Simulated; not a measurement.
CaCl2:
```cif
data_Ca2Cl4
_chemical_formula_sum 'Ca2 Cl4'
_space_group_name_H-M_alt 'Pnnm'
_space_group_IT_number 58
_space_group_name_Hall '-P 2 2n'
_cell_length_a 6.25089
_cell_length_b 6.48751
_cell_length_c 4.15601
_cell_angle_alpha 90.000
_cell_angle_beta 90.000
_cell_angle_gamma 90.000
loop_
_atom_site_label
_atom_site_type_symbol
_atom_site_symmetry_multiplicity
_atom_site_Wyckoff_symbol
_atom_site_fract_x
_atom_site_fract_y
_atom_site_fract_z
_atom_site_occupancy
Ca1 Ca 2 a 0.00000 0.00000 0.00000 1
Cl1 Cl 4 g 0.27271 0.33215 0.00000 1
```

Relaxed at zero pressure with the unnamed program at the r²SCAN level (PAW).

Question: The volume is raised by 6 % and shape and atoms relax at that volume. What pressure results, and how do the axes share the change?

Answer: -1.4 GPa; a 4.0 %, b 0.6 %, c 1.3 %; the energy rises by 7 meV/atom.

Question: The gap sampled on the k-mesh is 6.02 eV before. And after?

Answer: 5.91 eV.

Question: Give the new structure.

Answer: 
Space group Pnnm (No. 58); a = 6.5029 Å, b = 6.5235 Å, c = 4.2113 Å, α = β = γ = 90.00°

```tsv
atom	site	symmetry	x	y	z
Ca	2a	..2/m	0.0000	0.0000	0.0000
Cl	4g	..m	0.3041	0.3040	0.0000
```

The orthorhombic distortion has all but vanished: Cl has x ≈ y and a ≈ b, as in the tetragonal rutile type (P4₂/mnm). The small difference left between a and b is within the relaxation's stress tolerance, so Pnnm is here only the label of the nearly tetragonal cell. No other phase was compared at this pressure.

The first step of the workflow began from a Materials Project structure, measured or hypothetical; the Crystallography Open Database files this formula in space group No. 58, but the cells were not matched. Its standing as an ambient phase is unchecked. The r²SCAN relaxation kept the symmetry of its start; whether a distortion lowers the energy is not shown.

Potentials: the later of the program's two PAW sets.
